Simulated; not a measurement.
The relaxed structure here is a generated cell of TiC: the first start was made by placing the elements on the sites of a structure type, and the end was not matched to a known phase here, so it may be hypothetical. Known forms of TiC include space group No. 225.

The end point of a relaxation of TiC. Space group P6₃/mmc (No. 194), AFLOW prototype AB_hP8_194_ad_f (B_i, as in TiAs). These are r2SCAN (plane waves to 500 eV, PAW, scalar-relativistic) values and carry that method's errors.

Space group P6₃/mmc (No. 194); a = b = 3.0455 Å, c = 10.4115 Å, α = β = 90.00°, γ = 120.00°

```json
[
 {"atom": "Ti", "site": "4f", "symmetry": "3m.", "x": "0.6667", "y": "0.3333", "z": "0.1196"},
 {"atom": "C", "site": "2a", "symmetry": "-3m.", "x": "0.0000", "y": "0.0000", "z": "0.0000"},
 {"atom": "C", "site": "2c", "symmetry": "-6m2", "x": "0.3333", "y": "0.6667", "z": "0.2500"}
]
```

```yaml
volume_per_atom: 10.45 Å³
band_gap: no gap (metallic)
Density of states at the Fermi level: about 0.17 states/eV/atom (0.05 eV Fermi–Dirac broadening, 18×18×5 k-mesh)
shortest_distances: C–Ti 2.15 Å; Ti–Ti 2.72 Å; C–C 3.05 Å
k-mesh: 18×18×5
```

Band energies at high-symmetry points (eV from the Fermi level; labels of this space group; no spin-orbit coupling), from −5 eV up to 1.7 eV:

| point | energies |
|---|---|
| Γ | -3.52 -2.71 -2.71 -2.40 -1.89 -1.89 -1.08 -1.08 -0.10 1.20 1.20 1.23 1.23 1.40 |
| M | -4.12 -3.52 -3.29 -2.85 -2.83 -2.06 -1.79 -1.38 -1.28 -1.04 0.26 0.40 1.63 |
| K | -4.28 -4.28 -4.03 -4.01 -3.86 -3.86 -2.73 -2.65 -2.52 -2.52 -1.87 -1.87 1.55 |
| A | -4.88 -4.88 -2.43 -2.43 -2.43 -2.43 -1.06 -1.06 -0.03 -0.03 -0.03 -0.03 1.43 1.43 1.43 1.43 |
| L | -3.62 -3.62 -3.15 -3.15 -2.58 -2.58 -1.67 -1.67 -0.52 -0.52 -0.30 -0.30 |
| H | -4.27 -4.27 -4.02 -4.02 -3.86 -3.86 -2.69 -2.69 -2.56 -2.56 -1.83 -1.83 |

No spin polarisation in the result.

The run could not lose the symmetry of its start, so the end can be a saddle point.
